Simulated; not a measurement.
Au:
```
Au
1.0
    2.74089     0.00000     0.00000
   -1.37044     2.37368     0.00000
    0.00000     0.00000    26.00000
Au
1
Direct
  0.00000   0.00000   0.50000
```
The layer is periodic in x and y and isolated along z.

Relaxed with PBE. Special points in fractions of this cell's reciprocal vectors: Γ (0.000, 0.000, 0.000); M (0.500, 0.000, 0.000); K (0.333, 0.333, 0.000).

Q: List the band energies nearest the Fermi level at these points for the unnamed program at the PBE with spin–orbit coupling level (PAW).

A: In eV from the Fermi level; about four levels below and three above (degenerate sets whole), none deeper than 8.9 eV; … stands for higher levels left out; points with the same levels are listed once.

```tsv
k	below	above
Γ	-1.38 -1.38 -0.83 -0.83	1.47 1.47 5.46 5.46
M	-1.44 -1.44 -0.21 -0.21	2.07 2.07 5.44 5.44
K	-2.78 -2.78 -1.62 -1.62	5.43 5.43 …
```

Space group P6/mmm (flat triangular-type). The layer was typed in or built on a layer type; whether it exists free-standing was not checked. It is flat by the symmetry kept. The PBE relaxation kept the symmetry of its start; whether a distortion lowers the energy is not shown.

Potentials: the later of the program's two PAW sets.
